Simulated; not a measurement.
Phonons of hypothetical BiWN3 (space group R3c) at Γ.

hypothetical BiWN$_{3}$ (space group R3c)

```
CELL_PARAMETERS angstrom
      2.84166     1.64063     4.78600
     -2.84166     1.64063     4.78600
      0.00000    -3.28127     4.78600
ATOMIC_POSITIONS crystal
  W  0.73861 0.73861 0.73861
  W  0.23861 0.23861 0.23861
  Bi 0.50726 0.50726 0.50726
  Bi 0.00726 0.00726 0.00726
  N  0.40209 0.52745 0.95758
  N  0.95758 0.40209 0.52745
  N  0.52745 0.95758 0.40209
  N  0.02745 0.90209 0.45758
  N  0.45758 0.02745 0.90209
  N  0.90209 0.45758 0.02745
```

Computed with PBE (plane waves to 420 eV, PAW, scalar-relativistic). DFPT wavenumbers on a 6×6×6 k mesh, in cm⁻¹; i marks imaginary ones, q is in fractions of the reciprocal vectors of the cell shown, and the three acoustic modes at Γ are left out. The non-analytic (LO-TO) term is not included, so polar modes at Γ have their transverse values. The crystal is an insulator at this level, with a PBE gap of 1.19 eV. BiWN3 is run without spin polarisation. BiWN3 was placed on the given prototype; in this space group it isn't among the measured cells at hand, so it is a hypothetical phase, unless it forms under other conditions. BiWN3 was relaxed with its symmetry unable to fall. Spin-orbit coupling is left out, though Bi and W are heavy.

```tsv
q	wavenumbers (cm⁻¹)
Γ	45 (×2), 84 (×2), 93, 109, 144 (×2), 204, 208 (×2), 216, 231 (×2), 282, 353, 365 (×2), 420 (×2), 475, 583 (×2), 661 (×2), 730, 906
```

Highest mode: 906 cm⁻¹ at Γ.
